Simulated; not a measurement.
Hypothetical YSi (rock salt) is sheared across one {100} plane: the third cell vector gains the shift, so faults repeat every 8.8 Å. The cut lies between planes 2.92 Å apart; the cell height is held.

```yaml
crystal:
  lattice:
    - [4.12557, 0.00000, 0.00000]
    - [0.00000, 4.12557, 0.00000]
    - [2.06278, 2.06278, 8.75165]
  atoms:
    - { symbol: Si, position: [0.00000, 0.00000, 0.83333] }
    - { symbol: Si, position: [0.33333, 0.33333, 0.16667] }
    - { symbol: Si, position: [0.66667, 0.66667, 0.50000] }
    - { symbol: Y, position: [0.50000, 0.50000, 0.83333] }
    - { symbol: Y, position: [0.83333, 0.83333, 0.16667] }
    - { symbol: Y, position: [0.16667, 0.16667, 0.50000] }
```

In-plane vectors a = (4.126, 0.000) Å, b = (0.000, 4.126) Å, area 17.02 Å². The shift is s times the vector a (length 4.126 Å), so s = 1 restores the start. Atoms relax along the normal only. γ = [E(shift) − E(0)] / area.

These are r2SCAN (plane waves to 500 eV, PAW, scalar-relativistic) values and carry that method's errors. k mesh 10×10×10 (Γ-centred), Fermi-Dirac smearing 0.05 eV. E is the zero-smearing estimate. With partly filled bands, the k mesh leaves noise in γ, roughly 0.02 J/m² as judged from a few cases. Faults lie only 8.8 Å apart, and holding the cell height raises γ above its relaxed value. YSi is run without spin polarisation. YSi was placed on the rocksalt prototype; in this space group it isn't among the measured cells at hand, so it is a hypothetical phase, unless it forms under other conditions. YSi was relaxed with its symmetry unable to fall. γ is measured from zero shift. The last digit holds for this mesh only.

```tsv
s	γ (J/m²)
0.000	0.00
0.083	0.02
0.167	0.02
0.250	-0.15
0.333	-0.65
0.417	withheld
0.500	-1.41
0.583	withheld
0.667	-0.65
0.750	-0.15
0.833	0.02
0.917	0.02
```

Problem. Fit a Fourier form (three harmonics of 1 − cos and sin) to the given rows and predict γ at s = 0.417.

Solution. Least squares on the 10 given rows: γ = (-0.694)·[1 − cos(2πs)] + (0.270)·[1 − cos(4πs)] + (-0.014)·[1 − cos(6πs)], in J/m²; root-mean-square residual 0.012 J/m². At 0.417 the fit gives -1.17 J/m²; the calculation gives -1.19 J/m², so the interpolation is off by 0.02 (+1.7 %). 

(The slope of γ gives the shear force per area between the displaced halves; near zero shift its curvature is an elastic stiffness.)
